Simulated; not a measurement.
The relaxed structure here is a generated cell of Ag: the first start was made by placing the elements on the sites of a structure type, and the end was not matched to a known phase here, so it may be hypothetical. Known forms of Ag include space group No. 225.

One stationary structure of Ag. Space group P4₃2₁2 (No. 96). Computed with PBEsol (plane waves to 420 eV, PAW, scalar-relativistic).

Space group P4₃2₁2 (No. 96); a = b = 5.1332 Å, c = 8.1361 Å, α = β = γ = 90.00°

```csv
atom,site,symmetry,x,y,z
Ag,4a,..2,0.1444,0.1444,0.0000
Ag,8b,1,0.1417,0.2464,0.3365
```

```yaml
volume_per_atom: 17.87 Å³
density: 10.03 g/cm³
band_gap: zero (metallic)
Density of states at the Fermi level: about 0.29 states/eV/atom (0.05 eV Fermi–Dirac broadening, 7×7×5 k-mesh)
shortest_distances: Ag–Ag 2.71 Å
k-mesh: 7×7×5
```

Band energies at high-symmetry points (eV from the Fermi level; labels of this space group; no spin-orbit coupling), from −5 eV up to 3.9 eV:

| point | energies |
|---|---|
| Γ | -5.00 -4.96 -4.93 -4.80 -4.73 -4.73 -4.64 -4.61 -4.55 -4.33 -4.29 -4.29 -4.27 -4.22 -4.21 -4.21 -4.00 -4.00 -4.00 -3.97 -3.89 -3.84 -3.78 -3.78 -3.59 -3.57 -3.57 -3.49 -3.38 -3.29 -3.29 -3.21 -3.18 -3.18 -3.16 -3.11 -3.07 -2.97 -2.97 -2.93 -2.83 -2.63 -2.63 -1.11 0.75 1.17 1.17 2.57 2.68 2.68 2.71 3.56 3.64 3.84 3.84 |
| X | -4.80 -4.80 -4.74 -4.74 -4.61 -4.61 -4.39 -4.39 -4.30 -4.30 -4.08 -4.08 -4.05 -4.05 -4.00 -4.00 -3.97 -3.97 -3.81 -3.81 -3.64 -3.64 -3.57 -3.57 -3.46 -3.46 -3.26 -3.26 -3.22 -3.22 -3.11 -3.11 -2.95 -2.95 -2.92 -2.92 -2.86 -2.86 -2.72 -2.72 -1.90 -1.90 -1.73 -1.73 1.06 1.06 3.18 3.18 3.89 3.89 |
| M | -4.95 -4.95 -4.78 -4.78 -4.74 -4.74 -4.65 -4.65 -4.49 -4.49 -4.38 -4.38 -4.27 -4.27 -4.12 -4.12 -3.84 -3.84 -3.79 -3.79 -3.69 -3.69 -3.53 -3.53 -3.35 -3.35 -3.34 -3.34 -3.23 -3.23 -3.16 -3.16 -3.08 -3.08 -2.97 -2.97 -2.88 -2.88 -2.70 -2.70 -2.65 -2.65 -2.16 -2.16 -0.40 -0.40 -0.12 -0.12 -0.06 -0.06 0.12 0.12 |
| Z | -4.94 -4.94 -4.88 -4.88 -4.79 -4.79 -4.67 -4.67 -4.59 -4.59 -4.49 -4.49 -4.36 -4.36 -4.32 -4.32 -4.23 -4.23 -4.10 -4.10 -4.08 -4.08 -4.01 -4.01 -3.98 -3.98 -3.61 -3.61 -3.57 -3.57 -3.42 -3.42 -3.30 -3.30 -3.16 -3.16 -3.15 -3.15 -3.04 -3.04 -3.03 -3.03 -2.59 -2.59 -0.07 -0.07 0.39 0.39 1.24 1.24 1.95 1.95 1.97 1.97 |
| R | -4.97 -4.97 -4.85 -4.85 -4.82 -4.82 -4.70 -4.70 -4.63 -4.63 -4.33 -4.33 -4.20 -4.20 -4.12 -4.12 -4.01 -4.01 -4.00 -4.00 -3.94 -3.94 -3.80 -3.80 -3.57 -3.57 -3.40 -3.40 -3.25 -3.25 -3.18 -3.18 -3.13 -3.13 -2.93 -2.93 -2.83 -2.83 -2.80 -2.80 -2.72 -2.72 -2.69 -2.69 0.37 0.37 1.80 1.80 2.19 2.19 2.60 2.60 3.77 3.77 3.91 3.91 |
| A | -4.85 -4.85 -4.85 -4.85 -4.65 -4.65 -4.65 -4.65 -4.47 -4.47 -4.47 -4.47 -4.28 -4.28 -4.28 -4.28 -4.00 -4.00 -4.00 -4.00 -3.67 -3.67 -3.67 -3.67 -3.42 -3.42 -3.42 -3.42 -3.15 -3.15 -3.15 -3.15 -2.94 -2.94 -2.94 -2.94 -2.74 -2.74 -2.74 -2.74 -1.99 -1.99 -1.99 -1.99 -1.61 -1.61 -1.61 -1.61 2.20 2.20 2.20 2.20 |

No spin polarisation in the result.

The run could not lose the symmetry of its start: the end is stationary, and may be a saddle point rather than a minimum.
